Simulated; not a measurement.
FrCl (zincblende structure)

Computed with an electronic-structure code (plane waves, PAW, 600 eV cutoff): PBEsol, scalar-relativistic, no spin polarisation, 6×6×6 k-mesh, Gaussian smearing of 0.05 eV. The datasets are the program's generated set soft_2.

```
CELL_PARAMETERS angstrom
0.00000 3.90647 3.90647
3.90647 0.00000 3.90647
3.90647 3.90647 0.00000
ATOMIC_POSITIONS crystal
Fr 0.00000 0.00000 0.00000
Cl 0.25000 0.25000 0.25000
```

The cell came from substitution into a structure type; whether the compound takes it is for experiment to say.

Question: Which orbitals make up the states within about 0.6 eV of each band edge?

Answer: Valence edge: Cl 3p 95 %. Conduction edge: Fr 7s 90 %. Shares are among the projected shells; the gap is 4.05 eV.

Density of states (tetrahedra, averaged over 0.5 eV; states/eV per cell of 2 atoms; energy in eV from the Fermi level; projections on Löwdin-orthogonalised atomic orbitals, summed over sites):

```csv
E,total,Cl 3p,Fr 6p,Fr 7s,Cl 3s
-6.60,0.3,0.0,0.3,0.0,0.0
-6.10,0.0,0.0,0.0,0.0,0.0
-5.60,0.0,0.0,0.0,0.0,0.0
-5.10,0.0,0.0,0.0,0.0,0.0
-4.60,0.0,0.0,0.0,0.0,0.0
-4.10,0.0,0.0,0.0,0.0,0.0
-3.60,0.0,0.0,0.0,0.0,0.0
-3.10,0.0,0.0,0.0,0.0,0.0
-2.60,3.9,3.6,0.0,0.2,0.0
-2.10,8.1,7.6,0.3,0.0,0.0
-1.60,0.0,0.0,0.0,0.0,0.0
-1.10,0.0,0.0,0.0,0.0,0.0
-0.60,0.0,0.0,0.0,0.0,0.0
-0.10,0.0,0.0,0.0,0.0,0.0
0.40,0.0,0.0,0.0,0.0,0.0
0.90,0.0,0.0,0.0,0.0,0.0
1.40,0.0,0.0,0.0,0.0,0.0
1.90,0.0,0.0,0.0,0.0,0.0
2.40,0.2,0.0,0.0,0.2,0.0
2.90,0.4,0.0,0.0,0.3,0.0
3.40,0.7,0.0,0.0,0.6,0.0
3.90,2.8,0.1,0.0,1.2,0.0
```

Formal charges Fr⁺, Cl⁻ balance and leave closed shells on every ion, so a band insulator is expected, and the gap is 4.05 eV.

The lowest excitation takes an electron from Cl back to Fr, as in ionic insulators.

Kohn–Sham gaps of semilocal functionals lie under measured ones, often by a third or more. No spin–orbit coupling, a notable omission for heavy elements. The program warned that the potential is rough where the density is thin (voids or gaps), so long spacings are poorly fixed.

Run time: the PBEsol single point behind this (2 atoms in its input) took 7.9 s of wall time on 4 threads (processor not recorded). Command: `dft run input.yaml --threads 4 --pin off --max-ram 4096MiB --backend cpu --events-out ev --progress --plain --runs-dir out`. The program was a development build.
